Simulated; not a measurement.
A run. Input:

Input:
```yaml
crystal:
  lattice:
    - [3.4233683448, 0.0, 0.0]
    - [-1.7116841724, 2.9647239531, 0.0]
    - [0.0, 0.0, 34.0]
  periodic: [true, true, false]
  atoms:
    - { symbol: B, position: [0.3333333333, 0.6666666667, 0.5] }
    - { symbol: B, position: [0.6666666667, 0.3333333333, 0.5] }
    - { symbol: Y, position: [0.0, 0.0, 0.5552653949] }
    - { symbol: Y, position: [0.0, 0.0, 0.4447346051] }
kpoints:
  mp_grid: { grid: [24, 24, 1] }
basis: { xc_grid: 2 }
hamiltonian:
  xc: pbe
  pseudopotentials: { kind: paw }
scf:
  occupations: { method: gaussian, width: 0.05 }
relax:
  f_tol: 0.005
  max_steps: 150
output:
  eigenvalues: true
  stress: true
  write_potential: true
  volumetric_format: []
```

Output (shortened):

```
WARN output.stress: scf.convergence.dr2_threshold = 2.5e-8 eV (the default of a walk held to its f_tol) is looser than the 4e-10 eV advised for a printed …
Pseudopotential: B, paw, valence charge 3
Pseudopotential: Y, paw, valence charge 11
Functional definition: PBE
Crystal: 4 atoms, lattice volume = 345.078 Å³
Basis set: ecut = 420 eV, 6737 PW (Γ), exchange–correlation on 48×48×480 points (8 copies of the dense FFT grid, shifted against one another)
Bands: 18, of which v1, the nominal top of the filled ones, is band 14 counted from 1 (13 counted from 0)
Symmetry: 24 space group operations
Space group: P6/mmm (ITA 191), of the structure as read, at distance tolerance 7.0e-5 Å
k-points: 61 of 576
SCF iter   1: F=—  HF=-8009.694400 eV  |F-HF|=—  |Δ(HF+E_count)|=         —  Δρ=3.88e-3  dr2=2.97e-1  ethr=1.77e-3  ⟨swp⟩=12.2  Hψ=8617  notcnv=0
preconditioner: auto → LDOS
SCF iter   2: F=—  HF=-8009.670803 eV  |F-HF|=—  |Δ(HF+E_count)|=   2.36e-2  Δρ=3.24e-3  dr2=1.23e-1  ethr=1.06e-3  ⟨swp⟩=4.3  Hψ=2971  notcnv=0  defer=6
SCF iter   3: F=—  HF=-8009.652086 eV  |F-HF|=—  |Δ(HF+E_count)|=   1.87e-2  Δρ=4.24e-4  dr2=1.75e-3  ethr=4.39e-4  ⟨swp⟩=3.7  Hψ=2520  notcnv=0  defer=6
SCF iter   4: F=—  HF=-8009.652152 eV  |F-HF|=—  |Δ(HF+E_count)|=   6.55e-5  Δρ=9.58e-5  dr2=8.01e-5  ethr=6.24e-6  ⟨swp⟩=3.5  Hψ=2483  notcnv=0  defer=6
SCF iter   5: F=—  HF=-8009.652121 eV  |F-HF|=—  |Δ(HF+E_count)|=   3.07e-5  Δρ=2.86e-5  dr2=6.60e-6  ethr=2.86e-7  ⟨swp⟩=2.8  Hψ=1917  notcnv=0  defer=6
iter 6 did not close the SCF: its close was put off until two iterations running show no level that it waits for move by more than its bar …
SCF iter   6: F=-8009.652122 eV  HF=-8009.652122 eV  |F-HF|=6.60e-8  |Δ(HF+E_count)|=   1.04e-6  Δρ=6.04e-6  dr2=3.85e-7  ethr=2.23e-9  ⟨swp⟩=22.2  Hψ=13536  notcnv=0
iter 7 did not close the SCF: its close was put off until two iterations running show no level that it waits for move by more than its bar …
SCF iter   7: F=-8009.652122 eV  HF=-8009.652122 eV  |F-HF|=2.01e-8  |Δ(HF+E_count)|=   1.40e-7  Δρ=2.26e-6  dr2=2.63e-8  ethr=1.37e-9  ⟨swp⟩=11.8  Hψ=10236  notcnv=0
SCF iter   8: F=-8009.652122 eV  HF=-8009.652122 eV  |F-HF|=6.75e-9  |Δ(HF+E_count)|=   2.07e-8  Δρ=5.78e-7  dr2=2.00e-9  ethr=9.38e-11  ⟨swp⟩=10.2  Hψ=9316  notcnv=0
SCF 1 converged in 8 iterations: F = -8009.652122 eV  dr2 = 2.00e-9
relax step   1: F+E_penalty+E_count = -8009.65212220 eV  Δ(F+E_penalty+E_count) = +0.000e0 eV  max|allowed force component| = 2.745e-1 eV/Å  Δτ_max = 0.0000 Å  (8 SCF iters, dr2 threshold 6.25e-7 eV, accepted)
Crystal: 4 atoms, lattice volume = 345.078 Å³
iter 1 solved again at ethr=2.12e-3 eV; its pass at ethr=3.10e-3 eV (dr2=5.93e-1 eV) is discarded
SCF iter   1: F=—  HF=-8009.652301 eV  |F-HF|=—  |Δ(HF+E_count)|=         —  Δρ=5.57e-3  dr2=5.79e-1  ethr=2.12e-3  ⟨swp⟩=1.9  Hψ=6017  notcnv=0  defer=6
preconditioner: auto → LDOS
SCF iter   2: F=—  HF=-8009.572710 eV  |F-HF|=—  |Δ(HF+E_count)|=   7.96e-2  Δρ=2.42e-3  dr2=4.18e-2  ethr=2.07e-3  ⟨swp⟩=4.0  Hψ=2257  notcnv=0  defer=6
SCF iter   3: F=—  HF=-8009.569210 eV  |F-HF|=—  |Δ(HF+E_count)|=   3.50e-3  Δρ=1.02e-3  dr2=1.26e-2  ethr=1.49e-4  ⟨swp⟩=3.8  Hψ=3065  notcnv=0  defer=7
SCF iter   4: F=—  HF=-8009.568278 eV  |F-HF|=—  |Δ(HF+E_count)|=   9.31e-4  Δρ=4.11e-4  dr2=9.53e-4  ethr=4.51e-5  ⟨swp⟩=2.8  Hψ=2145  notcnv=0  defer=7
SCF iter   5: F=—  HF=-8009.568219 eV  |F-HF|=—  |Δ(HF+E_count)|=   5.96e-5  Δρ=1.02e-4  dr2=1.21e-4  ethr=3.40e-6  ⟨swp⟩=3.1  Hψ=2174  notcnv=0  defer=7
SCF iter   6: F=—  HF=-8009.568225 eV  |F-HF|=—  |Δ(HF+E_count)|=   6.21e-6  Δρ=3.25e-5  dr2=1.72e-5  ethr=4.34e-7  ⟨swp⟩=3.3  Hψ=2049  notcnv=0  defer=7
iter 7 did not close the SCF: its close was put off until two iterations running show no level that it waits for move by more than its bar …
SCF iter   7: F=-8009.568229 eV  HF=-8009.568228 eV  |F-HF|=4.84e-7  |Δ(HF+E_count)|=   3.30e-6  Δρ=1.08e-5  dr2=1.24e-6  ethr=1.68e-8  ⟨swp⟩=23.5  Hψ=14585  notcnv=0
SCF iter   8: F=-8009.568229 eV  HF=-8009.568229 eV  |F-HF|=2.10e-7  |Δ(HF+E_count)|=   7.24e-7  Δρ=3.87e-6  dr2=8.08e-8  ethr=4.43e-9  ⟨swp⟩=12.5  Hψ=10742  notcnv=0
SCF 2 converged in 8 iterations: F = -8009.568229 eV  dr2 = 8.08e-8
relax step   2: F+E_penalty+E_count = -8009.56822923 eV  Δ(F+E_penalty+E_count) = +8.389e-2 eV  max|allowed force component| = 9.960e-1 eV/Å  Δτ_max = 0.1277 Å  (8 SCF iters, dr2 threshold 4.71e-6 eV, rejected (line search))
Crystal: 4 atoms, lattice volume = 345.078 Å³
iter 1 solved again at ethr=1.11e-3 eV; its pass at ethr=3.10e-3 eV (dr2=3.12e-1 eV) is discarded
SCF iter   1: F=—  HF=-8009.708889 eV  |F-HF|=—  |Δ(HF+E_count)|=         —  Δρ=4.22e-3  dr2=3.16e-1  ethr=1.11e-3  ⟨swp⟩=2.0  Hψ=5425  notcnv=0  defer=6
preconditioner: auto → LDOS
SCF iter   2: F=—  HF=-8009.666892 eV  |F-HF|=—  |Δ(HF+E_count)|=   4.20e-2  Δρ=2.09e-3  dr2=4.87e-2  ethr=1.11e-3  ⟨swp⟩=4.1  Hψ=2558  notcnv=0  defer=6
SCF iter   3: F=—  HF=-8009.661279 eV  |F-HF|=—  |Δ(HF+E_count)|=   5.61e-3  Δρ=6.34e-4  dr2=3.67e-3  ethr=1.74e-4  ⟨swp⟩=3.8  Hψ=3008  notcnv=0  defer=6
SCF iter   4: F=—  HF=-8009.660879 eV  |F-HF|=—  |Δ(HF+E_count)|=   4.00e-4  Δρ=2.26e-4  dr2=2.40e-4  ethr=1.31e-5  ⟨swp⟩=3.2  Hψ=2289  notcnv=0  defer=6
SCF iter   5: F=—  HF=-8009.660874 eV  |F-HF|=—  |Δ(HF+E_count)|=   4.38e-6  Δρ=5.12e-5  dr2=2.87e-5  ethr=8.57e-7  ⟨swp⟩=3.0  Hψ=2264  notcnv=0  defer=6
SCF iter   6: F=—  HF=-8009.660825 eV  |F-HF|=—  |Δ(HF+E_count)|=   4.87e-5  Δρ=9.59e-6  dr2=1.56e-6  ethr=1.02e-7  ⟨swp⟩=2.9  Hψ=1887  notcnv=0  defer=6
iter 7 did not close the SCF: its close was put off until two iterations running show no level that it waits for move by more than its bar …
SCF iter   7: F=-8009.660826 eV  HF=-8009.660826 eV  |F-HF|=6.46e-8  |Δ(HF+E_count)|=   5.29e-7  Δρ=2.75e-6  dr2=4.38e-8  ethr=3.57e-10  ⟨swp⟩=18.7  Hψ=14028  notcnv=0
iter 8 did not close the SCF: its close was put off until two iterations running show no level that it waits for move by more than its bar …
SCF iter   8: F=-8009.660826 eV  HF=-8009.660826 eV  |F-HF|=1.81e-9  |Δ(HF+E_count)|=   6.96e-8  Δρ=8.04e-7  dr2=7.13e-9  ethr=1.57e-10  ⟨swp⟩=10.5  Hψ=9198  notcnv=0
SCF iter   9: F=-8009.660826 eV  HF=-8009.660826 eV  |F-HF|=1.29e-9  |Δ(HF+E_count)|=   5.01e-9  Δρ=2.44e-7  dr2=3.09e-10  ethr=2.55e-11  ⟨swp⟩=9.9  Hψ=8634  notcnv=0
SCF 3 converged in 9 iterations: F = -8009.660826 eV  dr2 = 3.09e-10
relax step   3: F+E_penalty+E_count = -8009.66082610 eV  Δ(F+E_penalty+E_count) = -8.704e-3 eV  max|allowed force component| = 2.311e-2 eV/Å  Δτ_max = 0.0339 Å  (9 SCF iters, accepted)
Crystal: 4 atoms, lattice volume = 345.078 Å³
SCF iter   1: F=—  HF=-8009.660972 eV  |F-HF|=—  |Δ(HF+E_count)|=         —  Δρ=1.13e-4  dr2=2.22e-4  ethr=9.07e-6  ⟨swp⟩=1.8  Hψ=2182  notcnv=0
preconditioner: auto → LDOS
SCF iter   2: F=—  HF=-8009.660940 eV  |F-HF|=—  |Δ(HF+E_count)|=   3.22e-5  Δρ=4.98e-5  dr2=3.20e-5  ethr=7.93e-7  ⟨swp⟩=3.1  Hψ=2157  notcnv=0
SCF iter   3: F=—  HF=-8009.660884 eV  |F-HF|=—  |Δ(HF+E_count)|=   5.61e-5  Δρ=1.53e-5  dr2=2.43e-6  ethr=1.14e-7  ⟨swp⟩=3.2  Hψ=2150  notcnv=0
SCF iter   4: F=—  HF=-8009.660884 eV  |F-HF|=—  |Δ(HF+E_count)|=   2.19e-7  Δρ=6.04e-6  dr2=1.84e-7  ethr=8.67e-9  ⟨swp⟩=3.1  Hψ=2178  notcnv=0
SCF iter   5: F=-8009.660884 eV  HF=-8009.660884 eV  |F-HF|=2.37e-9  |Δ(HF+E_count)|=   7.02e-8  Δρ=1.40e-6  dr2=2.46e-8  ethr=1.19e-10  ⟨swp⟩=17.4  Hψ=11782  notcnv=0
SCF 4 converged in 5 iterations: F = -8009.660884 eV  dr2 = 2.46e-8
relax step   4: F+E_penalty+E_count = -8009.66088369 eV  Δ(F+E_penalty+E_count) = -5.759e-5 eV  max|allowed force component| = 1.411e-3 eV/Å  Δτ_max = 0.0027 Å  (5 SCF iters, accepted)
the relaxation is at rest under the 24 symmetry operations that the run kept from its start: a minimum is not shown …
SCF converged after 5 iterations
Stability not checked: this state was not tested for a lower state beside it, because too few of the mixer's solves of this state at the end of the SCF gave a …
Free energy (F): -8009.660884 eV
Harris-Foulkes:  -8009.660884 eV  (|F-HF|=2.37e-9)
Internal energy: -8009.657742 eV  (E = F + TS)
E sigma→0 (E₀):  -8009.659313 eV
Entropy (-TS):   -0.003142 eV (-0.785 meV/atom)
Fermi energy:    -3.721851 eV
--- Per-component energies (eV) ---
  E_band       = -585.014981
  E_kinetic    = 703.590805
  E_local      = -46709.682162  (includes V_loc(G=0)·N_el)
  E_nonlocal   = 122.039215
  E_hartree    = 22941.900205
  E_xc         = -409.799317
  E_vxc        = -473.102163  (∫ρ·V_xc dr)
  E_paw        = -5807.645922  (= ΣΔE_a)
  E_vpaw       = -111.634112  (= ΣTr[D̂ρ^β])
  E_aug_tail   = 0.000001  (compensation charges beyond the density's cutoff)
  E_ewald      = 21149.939434
  E_smearing   = -0.003142  (= −TS)
  E_closure    =  0.000000  (closes the sum)
  Σ components = -8009.660884   (vs F -8009.660884, Δ=0.00e0)
  [band-id]    e_kinetic+e_local+e_nonlocal+2·e_hartree+e_vxc+e_vpaw+e_augmentation_tail = -584.988007   (vs E_band -585.014981, Δ=2.70e-2)
--- Forces (eV/Å), atoms counted from 1 ---
  atom   1  B      0.00000000     0.00000000     0.00000000
  atom   2  B      0.00000000     0.00000000     0.00000000
  atom   3  Y      0.00000000     0.00000000    -0.00141084
  atom   4  Y      0.00000000     0.00000000     0.00141084
  max |Σ_I F_I| component: 1.85e-17 eV/Å
--- 2D stress c σ (N/m, compression-positive) ---
       -6.306657       0.000000       0.000000
        0.000000      -6.306657       0.000000
        0.000000       0.000000       0.000000
  P = ½ c Tr σ = -6.3067 N/m
--- Band table (eV; the first three rows and the last of 61) ---
  k-point 0: bands = ["-46.1178", "-46.1084", "-26.4083", "-26.2199", "-25.7908", "-25.7908", "-25.7773", "-25.7773", "-13.9038", "-8.4726", "-5.7894", "-4.9248", "-4.9248", "-4.1004", "-3.6523", "-1.8662", "-1.6382", "-1.6382"]
  k-point 1: bands = ["-46.1165", "-46.1071", "-26.4058", "-26.2179", "-25.8039", "-25.7937", "-25.7899", "-25.7800", "-13.8815", "-8.4311", "-5.7558", "-5.0648", "-4.9628", "-4.1012", "-3.6498", "-1.8708", "-1.7572", "-1.5959"]
  k-point 2: bands = ["-46.1125", "-46.1031", "-26.3982", "-26.2121", "-25.8418", "-25.8267", "-25.8020", "-25.7881", "-13.8154", "-8.3092", "-5.6757", "-5.4188", "-5.0714", "-4.1047", "-3.6373", "-2.0775", "-1.8591", "-1.6619"]
  k-point 60: bands = ["-46.0271", "-46.0186", "-26.2942", "-26.2942", "-26.2642", "-26.2642", "-26.2276", "-26.0846", "-10.7742", "-10.7742", "-8.1967", "-5.1325", "-5.1325", "-3.1319", "-3.1319", "-2.8233", "-2.8233", "-0.3089"]
--- Relaxed structure (4 steps of the walk, 3 accepted, 0 SCFs on fresh bases) ---
  F+E_penalty+E_count = -8009.66088369 eV   max|allowed force component| = 1.411e-3 eV/Å
  cell:  # Å, volume = 345.0776 Å³
    - [3.423368344795217, 0.0, 0.0]
    - [-1.7116841723976084, 2.9647239531041425, 0.0]
    - [0.0, 0.0, 34.0]
  atoms:
    - { symbol: B, position: [0.3333333333333333, 0.6666666666666666, 0.5] }
    - { symbol: B, position: [0.6666666666666666, 0.3333333333333333, 0.5] }
    - { symbol: Y, position: [0.0, 0.0, 0.5543461095749684] }
    - { symbol: Y, position: [0.0, 0.0, 0.4456538904250318] }
```

Cost: roughly 2.1 core-minutes on shared cores.

This run is a variant of the relaxed cell: strain +4 % along x, +4 % along y, atoms relaxed.

The layer was typed in or built on a layer type; whether it exists free-standing was not checked. The strained cell keeps its size and symmetry.

Potentials: the later of the program's two PAW sets.

The program is a plane-wave DFT code.
